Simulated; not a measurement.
Relaxation of a generated trial cell of MgB2 in the AFLOW prototype A2B_tP6_136_f_a (C4, as in TiO2); 6 atoms in the cell, which starts as P4₂/mnm (No. 136), tP6; a = b = 4.6111 Å, c = 2.9696 Å, α = β = γ = 90.00°. Method: PBE (plane waves to 420 eV, PAW, scalar-relativistic). Γ-centred k-mesh 5×5×8 on the run's cell (coarser than for final values), Fermi–Dirac smearing 0.05 eV. This is the first round of the run.

The optimiser's lines from the output (shortened; P is positive under compression):

```
relax step   1: F+E_penalty+E_count = -4451.90624694 eV  Δ(F+E_penalty+E_count) = +0.000e0 eV  max|allowed force component| = 8.186e-1 eV/Å  Δτ_max = 0.0000 Å  P = +59.953 GPa  Ω = 63.140 Å³  (6 SCF iters, dr2 threshold 1.00e-7 eV, accepted)
relax step   2: F+E_penalty+E_count = -4454.17136530 eV  Δ(F+E_penalty+E_count) = -2.265e0 eV  max|allowed force component| = 3.835e-1 eV/Å  Δτ_max = 0.0007 Å  P = +38.419 GPa  Ω = 70.194 Å³  (6 SCF iters, dr2 threshold 6.00e-7 eV, accepted)
relax step   3: F+E_penalty+E_count = -4455.62044017 eV  Δ(F+E_penalty+E_count) = -1.449e0 eV  max|allowed force component| = 2.326e-2 eV/Å  Δτ_max = 0.0018 Å  P = +24.040 GPa  Ω = 77.047 Å³  (6 SCF iters, dr2 threshold 6.00e-7 eV, accepted)
relax step   4: F+E_penalty+E_count = -4456.52652360 eV  Δ(F+E_penalty+E_count) = -9.061e-1 eV  max|allowed force component| = 1.987e-1 eV/Å  Δτ_max = 0.0152 Å  P = +14.198 GPa  Ω = 83.405 Å³  (6 SCF iters, dr2 threshold 6.00e-7 eV, accepted)
relax step   5: F+E_penalty+E_count = -4457.14233544 eV  Δ(F+E_penalty+E_count) = -6.158e-1 eV  max|allowed force component| = 3.847e-1 eV/Å  Δτ_max = 0.0316 Å  P = +7.774 GPa  Ω = 88.237 Å³  (6 SCF iters, dr2 threshold 6.00e-7 eV, accepted)
relax step   6: F+E_penalty+E_count = -4457.71410102 eV  Δ(F+E_penalty+E_count) = -5.718e-1 eV  max|allowed force component| = 5.863e-1 eV/Å  Δτ_max = 0.0462 Å  P = +3.416 GPa  Ω = 91.098 Å³  (6 SCF iters, dr2 threshold 6.00e-7 eV, accepted)
relax step   7: F+E_penalty+E_count = -4458.38215730 eV  Δ(F+E_penalty+E_count) = -6.681e-1 eV  max|allowed force component| = 8.429e-1 eV/Å  Δτ_max = 0.0565 Å  P = -0.071 GPa  Ω = 92.595 Å³  (6 SCF iters, dr2 threshold 6.00e-7 eV, accepted)
relax step   8: F+E_penalty+E_count = -4459.29382302 eV  Δ(F+E_penalty+E_count) = -9.117e-1 eV  max|allowed force component| = 1.344e0 eV/Å  Δτ_max = 0.0680 Å  P = -3.153 GPa  Ω = 93.023 Å³  (6 SCF iters, dr2 threshold 6.00e-7 eV, accepted)
relax step   9: F+E_penalty+E_count = -4460.60120640 eV  Δ(F+E_penalty+E_count) = -1.307e0 eV  max|allowed force component| = 1.762e0 eV/Å  Δτ_max = 0.0833 Å  P = -5.601 GPa  Ω = 92.570 Å³  (6 SCF iters, dr2 threshold 6.00e-7 eV, accepted)
relax step  10: F+E_penalty+E_count = -4461.98777844 eV  Δ(F+E_penalty+E_count) = -1.387e0 eV  max|allowed force component| = 1.396e0 eV/Å  Δτ_max = 0.0956 Å  P = -6.481 GPa  Ω = 91.718 Å³  (6 SCF iters, dr2 threshold 6.00e-7 eV, accepted)
relax step  11: F+E_penalty+E_count = -4460.60327291 eV  Δ(F+E_penalty+E_count) = +1.385e0 eV  max|allowed force component| = 6.886e0 eV/Å  Δτ_max = 0.1744 Å  P = +11.644 GPa  Ω = 85.332 Å³  (7 SCF iters, dr2 threshold 6.00e-7 eV, rejected (line search))
relax step  12: F+E_penalty+E_count = -4462.40684099 eV  Δ(F+E_penalty+E_count) = -4.191e-1 eV  max|allowed force component| = 8.857e-1 eV/Å  Δτ_max = 0.0229 Å  P = -4.109 GPa  Ω = 88.174 Å³  (11 SCF iters, accepted)
relax step  13: F+E_penalty+E_count = -4462.59831856 eV  Δ(F+E_penalty+E_count) = -1.915e-1 eV  max|allowed force component| = 2.274e-1 eV/Å  Δτ_max = 0.0141 Å  P = -1.696 GPa  Ω = 84.864 Å³  (6 SCF iters, dr2 threshold 6.00e-7 eV, accepted)
relax step  14: F+E_penalty+E_count = -4462.61141314 eV  Δ(F+E_penalty+E_count) = -1.309e-2 eV  max|allowed force component| = 8.310e-3 eV/Å  Δτ_max = 0.0028 Å  P = +0.209 GPa  Ω = 83.165 Å³  (6 SCF iters, dr2 threshold 6.00e-7 eV, accepted)
relax step  15: F+E_penalty+E_count = -4462.61147164 eV  Δ(F+E_penalty+E_count) = -5.850e-5 eV  max|allowed force component| = 1.823e-4 eV/Å  Δτ_max = 0.0001 Å  P = +0.007 GPa  Ω = 83.294 Å³  (6 SCF iters, dr2 threshold 4.41e-7 eV, accepted)
relax step  16: F+E_penalty+E_count = -4463.20928506 eV  Δ(F+E_penalty+E_count) = -5.978e-1 eV  max|allowed force component| = 5.405e-2 eV/Å  Δτ_max = 0.0000 Å  P = +4.884 GPa  Ω = 83.294 Å³  stress off target by 1.31e1 GPa  SCF on the basis re-selected at this cell (its energy is not comparable with the rows above)  (8 SCF iters)
relax step  17: F+E_penalty+E_count = -4463.36974153 eV  Δ(F+E_penalty+E_count) = -1.605e-1 eV  max|allowed force component| = 3.454e-2 eV/Å  Δτ_max = 0.0004 Å  P = +2.168 GPa  Ω = 85.861 Å³  (6 SCF iters, dr2 threshold 6.00e-7 eV, accepted)
relax step  18: F+E_penalty+E_count = -4463.41973045 eV  Δ(F+E_penalty+E_count) = -4.999e-2 eV  max|allowed force component| = 2.757e-2 eV/Å  Δτ_max = 0.0005 Å  P = +0.494 GPa  Ω = 87.939 Å³  (6 SCF iters, dr2 threshold 6.00e-7 eV, accepted)
relax step  19: F+E_penalty+E_count = -4463.42578687 eV  Δ(F+E_penalty+E_count) = -6.056e-3 eV  max|allowed force component| = 1.542e-2 eV/Å  Δτ_max = 0.0049 Å  P = -0.084 GPa  Ω = 88.577 Å³  (6 SCF iters, dr2 threshold 6.00e-7 eV, accepted)
relax step  20: F+E_penalty+E_count = -4463.42604009 eV  Δ(F+E_penalty+E_count) = -2.532e-4 eV  max|allowed force component| = 2.425e-4 eV/Å  Δτ_max = 0.0010 Å  P = -0.002 GPa  Ω = 88.500 Å³  (6 SCF iters, dr2 threshold 1.41e-7 eV, accepted)
relax step  21: F+E_penalty+E_count = -4463.43154529 eV  Δ(F+E_penalty+E_count) = -5.505e-3 eV  max|allowed force component| = 1.321e-3 eV/Å  Δτ_max = 0.0000 Å  P = +0.015 GPa  Ω = 88.500 Å³  stress off target by 9.16e-2 GPa  SCF on the basis re-selected at this cell (its energy is not comparable with the rows above)  (6 SCF iters)
relax step  22: F+E_penalty+E_count = -4463.43155619 eV  Δ(F+E_penalty+E_count) = -1.089e-5 eV  max|allowed force component| = 1.844e-4 eV/Å  Δτ_max = 0.0002 Å  P = +0.002 GPa  Ω = 88.522 Å³  (6 SCF iters, dr2 threshold 2.10e-8 eV, accepted)
relax step  23: F+E_penalty+E_count = -4463.43157671 eV  Δ(F+E_penalty+E_count) = -2.052e-5 eV  max|allowed force component| = 1.881e-4 eV/Å  Δτ_max = 0.0000 Å  P = +0.002 GPa  Ω = 88.522 Å³  stress off target by 5.25e-3 GPa  SCF on the basis re-selected at this cell (its energy is not comparable with the rows above)  (6 SCF iters)
```

From the first to the last row the energy changes by -1.92 eV/atom and the volume by +40.2 %. The last row is marked as not comparable with the walk above it, whose basis was carried along; it does compare with step 1, since both stand on a basis selected at the nominal cutoff for their own cell.

Energy and pressure jump between steps 15 and 16 at one geometry, where the plane-wave basis was selected anew. While the cell walks, the set of plane waves is carried along, so its effective cutoff drifts with the strain; re-selecting it at 420 eV moved the energy by -0.100 eV/atom and the pressure by 4.9 GPa. Only step 1 and rows on a re-selected basis compare with each other.

Step 11 was rejected by the optimiser.

Later rounds, restarted from the end of this one on a renewed k-mesh, logged 9 more steps and released under 0.01 eV/atom more. The final structure after all rounds: P4₂/mnm (No. 136), tP6; a = b = 4.333 Å, c = 4.723 Å, α = β = γ = 90.00°. Between re-selections the logged energies stand on a plane-wave basis carried along with the cell. No spin polarisation in the result.

The run could not lose the symmetry of its start: the end is stationary, and may be a saddle point rather than a minimum.

The relaxed structure here is a generated cell of MgB2: the first start was made by placing the elements on the sites of a structure type, and the end was not matched to a known phase here, so it may be hypothetical. Known forms of MgB2 include space group No. 191.
